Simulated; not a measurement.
Al3Cu2 and its competing phases

Computed with DFT PBE, scalar-relativistic, plane waves, PAW. Settings: cutoff 420 eV, Γ-centred meshes spaced at most about 0.3 Å⁻¹, and about 0.25 Å⁻¹ or finer for metals (2π included), Gaussian smearing. No spin polarisation.

The zero of energy is the elements' standard structures at the same level; no fitted shifts are applied.

All energies are static (0 K, no zero-point motion).

The competitors are the elements and 6 reference phases of this chemical system (from databases or known types: Al2Cu, Al3Cu, Al3Cu2, Al4Cu9, AlCu, AlCu3), relaxed at the same level; other known phases may be missing.

The candidate was reached from: Al and Cu ordered on hcp sites.

```
Al Cu
1.0
     2.79083    0.00000    0.00000
    -1.39541    2.41693    0.00000
     0.00000    0.00000   21.22915
Al Cu
6 4
Direct
  0.33333 0.66667 0.69188
  0.33333 0.66667 0.88593
  0.33333 0.66667 0.11407
  0.33333 0.66667 0.30812
  0.33333 0.66667 0.50000
  0.00000 0.00000 0.00000
  0.00000 0.00000 0.59566
  0.00000 0.00000 0.78739
  0.00000 0.00000 0.21261
  0.00000 0.00000 0.40434
```

Question: Where does it stand against these competitors?

Answer: Not stable. Its formation energy is -0.085 eV/atom. The lowest competing mixture at this composition is this:

| phase | space group | source | share of atoms | ΔE_f (eV/atom) |
| --- | --- | --- | --- | --- |
| AlCu | P-1 (No. 2) | Materials Project | 0.4000 | -0.220 |
| Al2Cu | Fm-3m (No. 225) | Materials Project | 0.6000 | -0.185 |

The mixture lies at -0.199 eV/atom, and the candidate lies 114 meV/atom above it. The candidate matches no cell in the subsets of the Crystallography Open Database and the Materials Project at hand. It is metastable at best. Whether it is a true minimum wasn't tested by phonons.
